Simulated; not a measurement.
Task: Each is relaxed and computed with r²SCAN in a plane-wave PAW code. Which is the only one with a gap?
A. NaCl, rock salt
B. GaAs, rock salt
C. CoH, rock salt
D. InAs, rock salt

Result: A, NaCl, rock salt. NaCl: gap 5.97 eV (direct); InAs: metal; CoH: metal; GaAs: metal. Spin orders computed, not proven ground states: CoH, rock salt ferromagnetic. Constructed cells (a structure type filled with these elements, in neither database checked): GaAs, rock salt. Not the usual ambient phase: InAs, rock salt; GaAs, rock salt. Standing as an ambient phase not checked: CoH, rock salt. All cells were relaxed under the symmetry of their starts (and spin orders); stability against distortions was not tested throughout. Scalar-relativistic: spin–orbit coupling is off unless named, which matters more the heavier the elements.

Potentials: the later of the program's two PAW sets.
